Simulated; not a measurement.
**Polymorphs of Hf₃N₄**

All numbers below come from DFT PBE, scalar-relativistic, plane waves, PAW. Settings: cutoff 420 eV, Γ-centred meshes spaced at most about 0.3 Å⁻¹, and about 0.25 Å⁻¹ or finer for metals (2π included), Gaussian smearing. No spin polarisation.

Energies over the elements count from the elements' standard structures at the same level (N₂ as a molecule), with no fitted energy shifts.

These are static total energies at zero pressure. Larger cells and other orderings weren't all tried, so the list isn't exhaustive. These runs have no spin–orbit coupling, which can matter for Hf. Kohn–Sham gaps at this level usually fall short of measured ones.

Invented guesses and database cells were relaxed alike, and ends that match in structure were merged. ΔE counts from the first row. Coordination counts N atoms around Hf (those within 1.25 times the shortest such distance or 1.15 times the sum of covalent radii; a plus sign parts nearer from farther groups; a slash parts the counts of unlike sites). The ends were matched against large subsets of the Crystallography Open Database and the Materials Project, so a missing match doesn't prove that a structure is unreported.

```csv
#,reached from,type and space group,atoms,Å³/atom,coordination,ΔE (meV/atom),gap on mesh (eV),in databases
1,a Materials Project cell,Pnma (No. 62),28,12.3,Hf 3+3/6/4+2+1,0,0.99,Materials Project
2,a cell as deposited in COD,I-43d (No. 220),14,10.9,Hf 4+4,75,1.04,COD
3,W3N4 type (Pm-3m),Pm-3m (No. 221),7,12.6,Hf 6,298,0.00,no match
4,Si3As4 type (P-43m),P-43m (No. 215),7,16.8,Hf 4,342,2.21,no match
```

The lowest: Space group Pnma (No. 62), orthorhombic, a = 9.854 Å, b = 3.251 Å, c = 10.741 Å. Hf on its first site is surrounded by 3 N at 2.09–2.12 Å and 3 N at 2.34–2.38 Å; around Hf on its second site lie 4 N at 2.10–2.18 Å, 2 N at 2.46 Å, 1 N at 2.75 Å and 1 Hf at 3.04 Å; around Hf on its third site lie 6 N at 2.09–2.31 Å and 1 Hf at 3.04 Å; N on its first site has 3 Hf at 2.09–2.18 Å and 1 Hf at 2.31 Å; N on its second site is surrounded by 4 Hf at 2.09–2.17 Å; 2 more sites not described. Its energy over the elements is −1.581 eV/atom. Whether it is stable depends on the other phases of the system, which aren't compared here. The Crystallography Open Database (COD) lists a cell that the form in I-43d (No. 220) matches; that form lies 75 meV/atom higher at this level. A margin this large points to a phase of high pressure or temperature, a composition off the formula, a faulty entry or an error of the functional.

Space group Pnma (No. 62). a = 9.854 Å, b = 3.251 Å, c = 10.741 Å, α = 90.00°, β = 90.00°, γ = 90.00°
```tsv
atom	site	symmetry	x	y	z
Hf	4c	.m.	0.0698	0.7500	0.8750
Hf	4c	.m.	0.1063	0.7500	0.4068
Hf	4c	.m.	0.2267	0.7500	0.1458
N	4c	.m.	0.0087	0.7500	0.2246
N	4c	.m.	0.1032	0.2500	0.5299
N	4c	.m.	0.1416	0.2500	0.0175
N	4c	.m.	0.2386	0.2500	0.2849
```

The second: Space group I-43d (No. 220), cubic, a = 6.734 Å. Around Hf lie 4 N at 2.21 Å, 4 N at 2.46 Å and 8 Hf at 3.15 Å; N is surrounded by 3 Hf at 2.21 Å and 3 Hf at 2.46 Å. Counting N atoms around Hf, the first has Hf 3+3/6/4+2+1 and the second has Hf 4+4. Cells relaxed within their symmetry can be saddle points. Some structure types and database cells were kept out of the candidates from the start, so a known form may be missing.
